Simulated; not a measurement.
A trial form of Al₄C₃

The calculation used DFT PBE, scalar-relativistic, plane waves, PAW. Cutoff 420 eV, Gaussian smearing, Γ-centred meshes. Cell and atoms relax first on a coarse mesh, the cell is then made exact in the group found at 0.06 to 0.08 Å, and last on a converged mesh; the steps can't lower the symmetry of their start. No spin polarisation.

Recipe of this trial structure of Al₄C₃: species swapped into a database cell of Nb4C3 (R-3m, No. 166), with Al on the Nb sites. Lengths were set from tabulated atomic sizes, so they are only a guess.

```
CELL_PARAMETERS angstrom
1.56941 0.90610 10.19625
-1.56941 0.90610 10.19625
0.00000 -1.81219 10.19625
ATOMIC_POSITIONS crystal
Al 0.37718 0.37718 0.37718
Al 0.62282 0.62282 0.62282
Al 0.12458 0.12458 0.12458
Al 0.87542 0.87542 0.87542
C 0.24730 0.24730 0.24730
C 0.00000 0.00000 0.00000
C 0.75270 0.75270 0.75270
```

Formation energies are uncorrected and refer to the elements' standard structures at the same level.

Q: Which structure results?

A: The symmetry stays R-3m (No. 166). The volume per atom shrinks by 14.4 %, from 12.4 to 10.6 Å³. The shortest distance goes from 2.16 Å (Al–C) to 1.94 Å (Al–C). The ratio c/a of the conventional cell changes by a factor of 0.76. Conventional cell: a = 3.260 Å, c = 24.281 Å. Al on its first site has 3 C at 2.15 Å and 3 C at 2.49 Å; Al on its second site has 3 C at 1.94 Å and 1 C at 2.30 Å; C on a site of symmetry 3m is surrounded by 3 Al at 1.94 Å, 1 Al at 2.30 Å and 3 Al at 2.49 Å; C on a site of symmetry -3m is surrounded by 6 Al at 2.15 Å.

```
CELL_PARAMETERS angstrom
1.62985 0.94100 8.09372
-1.62985 0.94100 8.09372
0.00000 -1.88199 8.09372
ATOMIC_POSITIONS crystal
Al 0.37578 0.37578 0.37578
Al 0.62422 0.62422 0.62422
Al 0.12874 0.12874 0.12874
Al 0.87126 0.87126 0.87126
C 0.22343 0.22343 0.22343
C 0.00000 0.00000 0.00000
C 0.77657 0.77657 0.77657
```

Q: Give its energy and gap.

A: The formation energy is +0.115 eV/atom. The gap on the 12×12×12 mesh of the 7-atom cell is 1.04 eV.

It can't be a ground state, since the elements alone are lower.

The last run used Gaussian smearing of 0.02 eV. Kohn–Sham gaps at this level usually fall short of measured ones. The reference form of C is held partly by dispersion forces, which this level lacks. A later test with randomly moved atoms led to a structure 187 meV/atom lower, so this end is a saddle point or a shallow minimum. A cell as deposited in COD, relaxed alike (R-3m), lies 17 meV/atom below the lowest cell that the search refined.

Run times: 4 of the runs behind this (PBE cell relaxation; inputs of 7 atoms) took 25 s to 2.8 min of wall time each, on one thread of Intel Xeon at 2.7 GHz. Launch command: `dft run input.yaml --threads 1 --pin off --max-ram 2560MiB --backend cpu --events-out ev --progress --plain --runs-dir out`. The hosts were shared, and the program was a development build.
